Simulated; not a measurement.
With PBEsol (plane waves, PAW), NiRuN₂ in the trigonal phase (R-3m; Ru on 3b, Ni on 3a, N on 6c) relaxes to a = 2.760 Å, c = 18.267 Å. Ru has 6 nearest neighbours from 2.04 Å (octahedral); Ni has 2 nearest neighbours from 1.77 Å (linear). Its formation energy from the elements is 398 meV/atom, with no fitted shifts.

Electronic character: metallic (no gap). The magnetic state found is non-magnetic (starting moments vanished).

The start of the workflow was typed in or built on a structure type; neither database checked (COD, Materials Project) lists it. Its standing as an ambient phase is unchecked. Symmetry was held in the PBEsol relaxation; whether a distortion lowers the energy is not shown. The workflow began spin-polarised and lost its moments. Its formation energy is positive at this level, so the cell may be metastable or incomplete. Other orbital occupations within this spin state were not tried. The references are the lowest solids computed at this level, not always the standard phases (solids in place of the gases). Scalar-relativistic: spin–orbit coupling is off unless named, which matters more the heavier the elements.

Potentials: the later of the program's two PAW sets.
